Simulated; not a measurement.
# rocksalt-structured FrF

Computed with an electronic-structure code (plane waves, PAW, 600 eV cutoff): PBEsol, scalar-relativistic, no spin polarisation, Γ-centred 8×8×8 mesh, 0.05 eV Gaussian smearing. The datasets are the program's generated set soft_2.

```
Fr F
1.0
     0.00000    3.09440    3.09440
     3.09440    0.00000    3.09440
     3.09440    3.09440    0.00000
Fr F
1 1
Direct
  0.50000 0.50000 0.50000
  0.00000 0.00000 0.00000
```

The cell came from substitution into a structure type; no database entry of this phase was matched, which doesn't show that none exists.

At this volume the pressure is -0.97 GPa; it isn't quite the equilibrium of this level of theory.

The cell has space group Fm-3m (read at 0.01 Å). In it the stress is -0.97, -0.97, -0.97, 0.00, 0.00, 0.00 GPa and the largest force component 0.000 eV/Å. Each change below starts from this cell, without further relaxation. Stress is in GPa, positive in compression, in the order xx, yy, zz, yz, xz, xy; energies are counted from the cell above.

**Question.** What happens when atom 2 (F) is moved by 0.08 Å along y?

**Answer.** The energy changes by 1.6 meV per cell, and the force on it along the shift is -0.0417 eV/Å (−F/u = 0.52 eV/Å²). Stress: -0.97, -0.87, -0.97, 0.00, 0.00, 0.00.
```
atom  Fx (eV/Å)      Fy     Fz
 Fr1      0.000   0.042  0.000
  F2      0.000  -0.042  0.000
```
In a harmonic crystal the energy would rise by −½F·u = ½ × 0.52 × 0.08² eV = 1.7 meV, which matches.

**Question.** What stress follows from an engineering strain of 1 % in xy, atoms carried along?

**Answer.** -0.97, -0.97, -0.97, 0.00, 0.00, -0.07 GPa; the energy changes by 0.1 meV per cell.
The change of the stress over the strain gives a clamped-atom stiffness of about 7.5 GPa for this component.

No spin–orbit coupling, a notable omission for heavy elements.

Run times: 3 timed runs behind this (PBEsol single point; inputs of 2 atoms) took 7.1 to 7.7 s of wall time each, on 4 threads (processor not recorded). Launch command: `dft run input.yaml --threads 4 --pin off --max-ram 4096MiB --backend cpu --events-out ev --progress --plain --runs-dir out`. The program was a development build.
